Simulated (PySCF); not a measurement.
A molecule has these computed properties:

- orbital gap (ωB97X/def2-TZVPD, PySCF; gas phase, geometry PBE-D3(BJ)/def2-TZVPD): 10.15 eV
- highest occupied level (PBE0/def2-TZVPD, PySCF; gas phase, geometry PBE-D3(BJ)/def2-TZVPD): -13.02 eV
- mean static polarisability (PBE/def2-TZVPD, PySCF; gas phase, geometry PBE0-D3(BJ)/def2-TZVPD): 30.8 bohr³
- mean static polarisability (PBE0/def2-TZVPD, PySCF; gas phase, geometry PBE-D3(BJ)/def2-TZVPD): 29.0 bohr³
- orbital gap (PBE/def2-TZVPD, PySCF; gas phase, geometry PBE-D3(BJ)/def2-TZVPD): 3.88 eV
- orbital gap (PBE0/def2-TZVPD, PySCF; gas phase, geometry PBE-D3(BJ)/def2-TZVPD): 5.75 eV
- orbital gap (HF/def2-TZVPD, PySCF; gas phase, geometry PBE0-D3(BJ)/def2-TZVPD): 10.43 eV
- orbital gap (PBE/def2-TZVPD, PySCF; gas phase, geometry PBE0-D3(BJ)/def2-TZVPD): 3.88 eV
- mean static polarisability (ωB97X/def2-TZVPD, PySCF; gas phase, geometry PBE-D3(BJ)/def2-TZVPD): 28.0 bohr³

### Question
Which substance is it?
A) CaCl2 (SMILES [Cl][Ca][Cl])
B) ClSr (SMILES [Cl][Sr], multiplicity 2)
C) H2Cl2Si (SMILES Cl[SiH2]Cl)
D) CaCl+ (SMILES [Cl][Ca+])

### Answer
D, CaCl+ (SMILES [Cl][Ca+]). The others differ: CaCl2 (SMILES [Cl][Ca][Cl]) has mean static polarisability 61.3 bohr³ (PBE/def2-TZVPD, PySCF; gas phase, geometry r2SCAN-D4/def2-TZVP) and mean static polarisability 55.2 bohr³ (ωB97X/def2-TZVPD, PySCF; gas phase, geometry r2SCAN-D4/def2-TZVP); H2Cl2Si (SMILES Cl[SiH2]Cl) has mean static polarisability 54.1 bohr³ (PBE0/def2-TZVPD, PySCF; gas phase, geometry B3LYP-D3(BJ)/def2-TZVP) and mean static polarisability 56.4 bohr³ (PBE/def2-TZVPD, PySCF; gas phase, geometry B3LYP-D3(BJ)/def2-TZVP); ClSr (SMILES [Cl][Sr], multiplicity 2) has mean static polarisability 204 bohr³ (ωB97X/def2-TZVPD, PySCF; gas phase, geometry B3LYP-D3(BJ)/def2-TZVPD) and mean static polarisability 185 bohr³ (PBE0/def2-TZVPD, PySCF; gas phase, geometry B3LYP-D3(BJ)/def2-TZVPD).
